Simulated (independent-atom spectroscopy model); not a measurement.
## Electron backscattering and penetration of MgTeH₁₂O₉

Material: MgTeH₁₂O₉, density 2.396 g/cm³ (from a DFT-relaxed cell). Monte Carlo simulation with 6000 electron tracks, free-atom Dirac elastic cross sections and the Joy-Luo stopping power; no straggling, secondaries or channelling.

Beam tilt 70° from the normal.

```
beam (keV)  backscatter coefficient  mean exit energy / beam energy  depth holding 99 % of tracks (nm)  median deposition depth (nm)  radius holding 90 % of exits (nm)
         3                     0.47                            0.72                                130                            28                                 98
         5                     0.49                            0.74                                300                            66                                220
        20                     0.52                            0.78                               3100                           760                               2100
```

Run: 0.56 s of CPU time on 1 thread of Intel(R) Xeon(R) Processor @ 2.60GHz (shared host), peak memory 0.87 GiB.
